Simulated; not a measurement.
A starting guess for MgB2:

```xyz
3
Lattice="3.0850 0.0000 0.0000 -1.5425 2.6717 0.0000 0.0000 0.0000 3.5230" Properties=species:S:1:pos:R:3 pbc="T T T"
Mg     0.0000     0.0000     0.0000
B      0.0000     1.7811     1.7615
B      1.5425     0.8906     1.7615
```

### Question
What pressure does PBE (plane waves, PAW) find here?

### Answer
-1.0 GPa.

### Question
Cell and atoms are relaxed under the start's symmetry. What changes?

### Answer
The volume shrinks by 0.4 % and the energy changes by 0 meV/atom; space group P6/mmm. Structure at the end of this first relaxation, on a coarse k-mesh:
```xyz
3
Lattice="3.0732 0.0000 0.0000 -1.5366 2.6615 0.0000 0.0000 0.0000 3.5344" Properties=species:S:1:pos:R:3 pbc="T T T"
Mg     0.0000     0.0000     0.0000
B      0.0000     1.7743     1.7672
B      1.5366     0.8872     1.7672
```

The PBE relaxation kept the symmetry of its start.

Potentials: the later of the program's two PAW sets.
